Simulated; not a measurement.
Simulated powder pattern, Cu Kα, λ = 1.54184 Å (kinematic, ideal powder, no thermal factors, no anomalous dispersion; the 30 strongest lines at most, above 1 %, up to 2θ = 90°):

```json
[
 {"2θ (°)": "31.49", "d (Å)": "2.841", "I/Imax (%)": "100"},
 {"2θ (°)": "39.43", "d (Å)": "2.285", "I/Imax (%)": "55"},
 {"2θ (°)": "40.64", "d (Å)": "2.220", "I/Imax (%)": "17"},
 {"2θ (°)": "50.31", "d (Å)": "1.814", "I/Imax (%)": "28"},
 {"2θ (°)": "60.57", "d (Å)": "1.529", "I/Imax (%)": "16"},
 {"2θ (°)": "63.20", "d (Å)": "1.471", "I/Imax (%)": "14"},
 {"2θ (°)": "65.73", "d (Å)": "1.421", "I/Imax (%)": "13"},
 {"2θ (°)": "66.58", "d (Å)": "1.405", "I/Imax (%)": "24"},
 {"2θ (°)": "77.90", "d (Å)": "1.226", "I/Imax (%)": "7.9"},
 {"2θ (°)": "82.53", "d (Å)": "1.169", "I/Imax (%)": "14"},
 {"2θ (°)": "84.87", "d (Å)": "1.143", "I/Imax (%)": "6.5"},
 {"2θ (°)": "87.16", "d (Å)": "1.118", "I/Imax (%)": "12"},
 {"2θ (°)": "87.97", "d (Å)": "1.110", "I/Imax (%)": "2.0"}
]
```

The pattern belongs to a structure relaxed with r²SCAN+D4 in a plane-wave PAW code.

Pick the material that matches.
(A) PbI2, CdI2 type
(B) Hg, simple rhombohedral
(C) ZrSe2, CdI2 type
(D) SiSe2, Ibam (Se on 8j, Si on 4a)

B, Hg, simple rhombohedral

Give the lattice parameters.

a = 3.627 Å, c = 6.661 Å.

Space group R-3m (simple rhombohedral). Symmetry was held in the r²SCAN+D4 relaxation. The substance is a gas or liquid at ambient conditions; this is its low-temperature solid. The pairwise dispersion correction was not fitted to metals. Axis ratios of metals converge slowly with the k-mesh, so a and c are less sure than the volume. Scalar-relativistic: spin–orbit coupling is off unless named, which matters more the heavier the elements.

Potentials: the later of the program's two PAW sets.
